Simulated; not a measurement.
# PaGe in the CsCl-type structure

The computed numbers are results of r²SCAN, scalar-relativistic (collinear spin) in a plane-wave PAW code at 500 eV, Γ-centred 10×10×10 mesh, 0.05 eV Gaussian smearing. The datasets are the program's generated set soft_2.

```cif
data_structure
_symmetry_space_group_name_H-M 'P 1'
_symmetry_Int_Tables_number 1
_cell_length_a 3.5333
_cell_length_b 3.5333
_cell_length_c 3.5333
_cell_angle_alpha 90.000
_cell_angle_beta 90.000
_cell_angle_gamma 90.000
_cell_volume 44.11
loop_
_atom_site_label
_atom_site_type_symbol
_atom_site_fract_x
_atom_site_fract_y
_atom_site_fract_z
_atom_site_occupancy
Pa1 Pa 0.00000 0.00000 0.00000 1
Ge1 Ge 0.50000 0.50000 0.50000 1
```

The structure was built from a prototype; whether the compound forms in it isn't claimed.

Magnetic state: ferromagnetic, site spin moments Pa 0.65 μB.

Path: Γ–X–M–Γ–R–X | R–M, with Γ = (0.000, 0.000, 0.000), X = (0.000, 0.500, 0.000), M = (0.500, 0.500, 0.000), R = (0.500, 0.500, 0.500) in reciprocal vectors of the calculation's cell.

Bands as a text map, energy in eV from the Fermi level (dashes), each leg drawn with the same width, + spin up, o spin down, # both:
```
  5.57 |o#o#++  +  + #o+o##++o+       o   o   + o  +o
  5.14 |+++ o+   #  # +o+ + #+    o       +     +   +
  4.71 |          o  #o+   #o         oo       o    o
  4.29 |#ooo+     +   +   # +#   #+   ++o#       # #+
  3.86 | #++       o     o  o #  o#    o+      +     
  3.43 |  o        +     +  #  o       oo       o #  
  3.00 |  +         #   #  o+ #+o+     ##        o+  
  2.57 |   #o        #o#oo##   o+ o   o+#      o## oo
  2.14 |    +oooooooo##### +   +o#+#o#+o+ooooo#++ o##
  1.71 |     +++++####+###+     ##########++#######++
  1.29 |###ooooooo#########o###o###oooo###ooooooooo##
  0.86 |+++####++##o     ##+++++#o     oo##+     o   
  0.43 |oo o++####++#+++#+#ooooo +++++++++##+++++++++
  0.00 |+##o#+#+---+oooo#####+#--+-----+##-+----+-ooo
 -0.43 | +++###o####++#++++++ +++       ++#o     +o+#
 -0.86 |oooo   +#+   + +  ##ooo            +      +  
 -1.29 |  o   +++#o   + o#+    o #     #  #+     # ++
 -1.71 |    ++    +#####+  #   +o                  ##
 -2.14 |+++#         # o   ++++ + #      #      # #  
 -2.57 |   +        o  +  o           #              
 -3.00 |    o       +   o +      #      #      # #   
 -3.43 |    +      o    +#             ##       #    
 -3.86 |     o    o+              ## ##+ o    #o     
 -4.29 |     +   o+                # o#  +    #+     
 -4.71 |      o o+                  ##    o ##       
 -5.14 |      +o+                         +o         
 -5.57 |       +                           +         
 -6.00 |                                             
        Γ      X      M      Γ      R      XR       M
```

**Question.** By these bands, is it a metal or an insulator, and if it has a gap, where are the band edges on this path?

**Answer.** A metal: bands cross the Fermi level.

It ran for 24 s on 2 threads of Arm Neoverse V2, with other jobs on the host, peak memory 0.55 GiB.

These numbers lack spin–orbit coupling. The run wasn't fully tested for a lower electronic state. Site moments are of spin, integrated over atomic spheres.
